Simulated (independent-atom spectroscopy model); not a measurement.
La₄FeNi₂O₁₀: ion backscattering

Material: La₄FeNi₂O₁₀, density 6.832 g/cm³ (from a DFT-relaxed cell). Calculated for a thin film: kinematic factor at the mean atomic weight, Rutherford cross section in the laboratory frame with L'Ecuyer screening, area = atoms × cross section. Energy loss, isotope splitting and nuclear resonances are left out, resolution is ideal, and atoms about as light as the ion give no peak.

Conditions: 1 MeV ⁴He ions, scattering angle 170°.

| energy (keV) | assignment | relative intensity | kinematic factor | cross section (b/sr) |
| --- | --- | --- | --- | --- |
| 362 | O | 4.4 | 0.3625 | 0.296 |
| 752 | Fe | 5.2 | 0.7520 | 3.49 |
| 763 | Ni | 12.1 | 0.7625 | 4.05 |
| 892 | La | 100.0 | 0.8919 | 16.7 |

Task: How do the shares of the listed intensity compare with the atomic fractions?

Result: La: 82.1 % of the intensity, 23.5 % of the atoms; Ni: 10.0 % of the intensity, 11.8 % of the atoms; Fe: 4.3 % of the intensity, 5.9 % of the atoms; O: 3.6 % of the intensity, 58.8 % of the atoms. The Rutherford cross section grows roughly as Z².
